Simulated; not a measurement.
## Convergence notes, G0W0 on Li₂BrF (ordering on rocksalt)

Li₂BrF as one 4-atom ordering (R-3m) on the rocksalt lattice, relaxed with r2SCAN; one-shot G0W0 without spin-orbit coupling. These are computed values for a spin-unpolarised cell that may be hypothetical; none is a measurement.

```xyz
4
Lattice="1.7354 1.0019 5.4685 -1.7354 1.0019 5.4685 0.0000 -2.0038 5.4685" Properties=species:S:1:pos:R:3 pbc="T T T"
F     1.7354    1.0019    5.4685
Br    0.0000    0.0000    8.2027
Li    0.0000    0.0000    4.3806
Li    0.0000    0.0000   12.0248
```

Gaps are read over the mesh points alone. G0W0 values are finite-basis, finite-mesh values.
```
 start       potentials      frequency model   mesh  empty bands  screening cutoff (eV)  Kohn-Sham gap (eV)  G0W0 gap (eV)        rough cost
   PBE              PAW  contour deformation  4×4×4           92                     80                3.43           5.58   30 core-seconds
   PBE              PAW  contour deformation  4×4×4          214                    140                3.43           5.89  100 core-seconds
   PBE              PAW  contour deformation  4×4×4          394                    210                3.43           6.03    6 core-minutes
 HSE06              PAW  contour deformation  4×4×4          214                    140                4.68           6.50    4 core-minutes
   LDA              PAW  contour deformation  4×4×4          214                    140                3.12           5.73  100 core-seconds
r2SCAN              PAW  contour deformation  4×4×4          214                    140                4.09           6.25  2.1 core-minutes
   PBE              PAW     Godby-Needs pole  4×4×4          214                    140                3.43           5.87  2.1 core-minutes
   PBE              PAW  contour deformation  6×6×6           92                     80                3.44           5.60    5 core-minutes
   PBE  norm-conserving  contour deformation  4×4×4          214                    140                3.42           5.81    5 core-minutes
```

The quasiparticle gap on this mesh is 6.03 eV (direct at Γ), against 3.43 eV from PBE: +2.60 eV. Renormalisation factors Z lie between 0.79 and 0.85.

Raising bands and cutoff together moves the gap by +0.31 eV (80 to 140 eV), then +0.14 eV (140 to 210 eV); the last step is still large, so the basis limit isn't reached. Starting from HSE06 (4.68 eV against PBE's 3.43 eV) gives 6.50 eV, +0.61 eV from G0W0@PBE at the same screening cutoff. Starting from LDA (3.12 eV against PBE's 3.43 eV) gives 5.73 eV, -0.16 eV from G0W0@PBE at the same screening cutoff. Starting from r2SCAN (4.09 eV against PBE's 3.43 eV) gives 6.25 eV, +0.36 eV from G0W0@PBE at the same screening cutoff. The Godby-Needs plasmon pole differs from contour deformation by -0.02 eV. A 6×6×6 mesh in place of 4×4×4 changes the opening over PBE by +0.01 eV (the gap on the mesh by +0.02 eV). Norm-conserving potentials (wave cutoff 1320 eV against 420 eV) shift the quasiparticle gap by -0.08 eV and the PBE gap by -0.01 eV. r2SCAN runs take a wave cutoff of 500 eV.

Hardware used for the timed runs behind this: 2 threads of Arm Neoverse V2. The hosts were shared with other jobs. The program was a development build.
